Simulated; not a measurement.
In the unnamed program at the PBE level (PAW), MgSb2O6 in the tetragonal phase (P4_2/mnm; Mg on 2a, Sb on 4e, O on 8j, O on 4f) relaxes to a = 4.733 Å, c = 9.387 Å. Mg has 6 nearest neighbours from 2.08 Å (octahedral); Sb has 6 nearest neighbours from 2.01 Å (octahedral); O on 8j has 3 nearest neighbours from 2.01 Å (trigonal planar); O on 4f has 3 nearest neighbours from 2.02 Å (trigonal planar). Against the elements it lies at -1.69 eV/atom, with no fitted shifts.

It is gapped at this level: 1.06 eV (direct). The valence maximum lies at Γ and the conduction minimum at Γ.

The first step of the workflow began from a Materials Project structure, measured or hypothetical; the Crystallography Open Database files this formula in space group No. 136, but the cells were not matched. Whether it is the stable phase at ambient conditions was not checked. Symmetry was held in the PBE relaxation; its stability against distortions is not shown here. The references are the lowest solids computed at this level, not always the standard phases (solids in place of the gases). Spin–orbit coupling is left out wherever it is not named.

Potentials: the later of the program's two PAW sets.
